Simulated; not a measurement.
A starting guess for Nb:

```xyz
2
Lattice="2.9456 0.0000 0.0000 -1.4728 2.5510 0.0000 0.0000 0.0000 4.7825" Properties=species:S:1:pos:R:3 pbc="T T T"
Nb     0.0000     1.7007     1.1956
Nb     1.4728     0.8503     3.5869
```

Problem. What pressure does DFT-r²SCAN with PAW potentials find here?

Solution. 5.8 GPa.

Problem. Cell and atoms are relaxed under the start's symmetry. What changes?

Solution. The volume grows by 3.3 % and the energy changes by -81 meV/atom; space group P6_3/mmc. Structure at the end of this first relaxation, on a coarse k-mesh:
```xyz
2
Lattice="2.8569 0.0000 0.0000 -1.4284 2.4741 0.0000 0.0000 0.0000 5.2512" Properties=species:S:1:pos:R:3 pbc="T T T"
Nb     0.0000     1.6494     1.3128
Nb     1.4284     0.8247     3.9384
```

The start of the workflow was typed in or built on a structure type; the Crystallography Open Database copy checked does not list it. It is not the phase usual at ambient conditions (space group No. 229). The r²SCAN relaxation kept the symmetry of its start; its stability against distortions is not shown here. The run is not spin-polarised.

Potentials: the earlier of the program's two PAW sets. The files were generated under PBE; for other functionals the program regenerates the frozen cores, and for LDA and PBEsol the local potential too.
